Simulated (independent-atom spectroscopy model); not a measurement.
CsGa₃: calculated X-ray and electron spectroscopy data

Density 5.268 g/cm³ (from a cell in the Crystallography Open Database); formula mass 342 g/mol; mass fractions Cs 38.9 %, Ga 61.1 %.

**X-ray optical constants.** Computed refractive index n = 1 − δ + iβ (Henke tables, independent atoms, no near-edge structure). The attenuation length counts photoabsorption alone, and no critical angle is given where β exceeds 0.3 δ.

| hν (eV) | δ | β | attenuation length (μm) | critical angle (°) |
| --- | --- | --- | --- | --- |
| 50.3 | 2.959e-02 | 3.884e-02 | 0.0505 | – |
| 524.9 | 2.058e-03 | 6.687e-04 | 0.281 | – |
| 676.8 | 1.126e-03 | 3.071e-04 | 0.475 | 2.72 |
| 929.7 | 6.625e-04 | 2.617e-04 | 0.405 | – |
| 2400 | 1.586e-04 | 3.312e-05 | 1.24 | 1.02 |
| 2984.3 | 1.029e-04 | 1.524e-05 | 2.17 | 0.822 |
| 4510.8 | 4.367e-05 | 3.425e-06 | 6.39 | 0.535 |
| 12398.4 | 6.077e-06 | 5.311e-07 | 15.0 | 0.200 |
| 12400 | 6.076e-06 | 5.308e-07 | 15.0 | 0.200 |
| 13500 | 5.168e-06 | 3.890e-07 | 18.8 | 0.184 |

The total electron density is 1.37 per Å³.

**Photoelectron survey.** Simulated survey. Each area is atoms × Dirac-Hartree-Slater cross section × dipole angular factor (unpolarised light) × TPP-2M mean free path, with flat transmission and tabulated elemental binding energies, so there are no chemical shifts. The TPP-2M gap parameter is set to 0, which shortens the paths if the solid is an insulator. Listed are full shells bound by more than 14 eV, with kinetic energy above 150 eV and area above 1 % of the strongest (a doublet is listed only if both partners pass the cuts on binding and kinetic energy, and then whole if its stronger partner passes 1 %); Auger lines and the 2s levels of N, O and F are left out, and shallow levels are bands in real solids.

Conditions: photon energy 1253.6 eV, 60° between source and analyser.

| binding energy (eV) | assignment | relative intensity |
| --- | --- | --- |
| 18.7 | Ga 3d | 29.7 |
| 22.7 | Cs 5s | 1.3 |
| 77.5 | Cs 4d5/2 | 23.6 |
| 79.8 | Cs 4d3/2 | 16.3 |
| 100.0 | Ga 3p3/2 | 47.2 |
| 103.5 | Ga 3p1/2 | 24.3 |
| 159.5 | Ga 3s | 23.0 |
| 161.3 | Cs 4p3/2 | 16.7 |
| 172.4 | Cs 4p1/2 | 8.0 |
| 232.3 | Cs 4s | 6.7 |
| 726.6 | Cs 3d5/2 | 100.0 |
| 740.5 | Cs 3d3/2 | 67.3 |
| 1003.0 | Cs 3p3/2 | 24.8 |
| 1071.0 | Cs 3p1/2 | 9.1 |

**Electron-excited X-ray lines.** Line intensities are computed for a thin foil, without absorption or detector efficiency. Only a fixed set of main lines is modelled (Kα, Kβ; from Sc Lℓ, Lη, Lα, Lβ1-4,6,15, Lγ1-3; from Gd Mα and Mβ, which are rough), and Siegbahn partners within 80 eV are merged at their weighted mean. Lines under 0.5 % are left out.

Conditions: 300 keV beam, spectrum up to 10 keV.

```
energy (keV)  assignment  relative intensity
       0.957       Ga Lℓ                 5.2
       0.984       Ga Lη                 2.2
       1.098    Ga Lα1,2               100.0
       1.125      Ga Lβ1                45.6
       1.193    Ga Lβ3,4                 5.6
       3.795       Cs Lℓ                 1.3
       4.285    Cs Lα1,2                33.2
       4.620      Cs Lβ1                14.9
       4.690    Cs Lβ3,4                 5.9
       4.935   Cs Lβ2,15                 5.1
       5.281      Cs Lγ1                 2.3
       5.549    Cs Lγ2,3                 1.3
       9.243    Ga Kα1,2                98.2
```
